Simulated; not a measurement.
ZnSnN2 (space group Pna2_1)

```xyz
16
Lattice="5.8336 0.0000 0.0000 0.0000 6.7131 0.0000 0.0000 0.0000 5.4667" Properties=species:S:1:pos:R:3 pbc="T T T"
Zn     3.4010     5.8735     5.4616
Zn     2.4326     0.8396     2.7283
Zn     5.3494     2.5170     2.7283
Zn     0.4842     4.1961     5.4616
Sn     3.4325     2.5183     5.4631
Sn     2.4011     4.1948     2.7297
Sn     5.3179     5.8749     2.7297
Sn     0.5157     0.8382     5.4631
N      3.4034     2.5048     2.0742
N      2.4302     4.2084     4.8075
N      5.3470     5.8613     4.8075
N      0.4866     0.8518     2.0742
N      3.3768     5.8872     2.0345
N      2.4568     0.8259     4.7679
N      5.3736     2.5307     4.7679
N      0.4600     4.1824     2.0345
```

E(V) scan at fixed shape, V₀ the volume above. The atoms relax within the cell's symmetry.

Method: PBEsol (plane waves to 420 eV, PAW, scalar-relativistic). k mesh 5×4×5 (Γ-centred), Fermi-Dirac smearing 0.05 eV. Compression counts positive. This structure of ZnSnN2 comes from the Materials Project and wasn't matched to a measured cell, so whether it has been observed is unchecked. ZnSnN2 was relaxed with its symmetry unable to fall.

At one point of the scan the stress tensor (GPa) is:

```
   -8.3      0.0      0.0
    0.0     -8.1      0.0
    0.0      0.0     -8.2
```

Question: Which point is it?
(A) V/V₀ = 1.033
(B) V/V₀ = 1.067
(C) V/V₀ = 1.017
(D) V/V₀ = 1.083

Answer: B, V/V₀ = 1.067

(A scan under strain: stresses follow from slopes of the energy per volume, elastic moduli from its curvatures.)
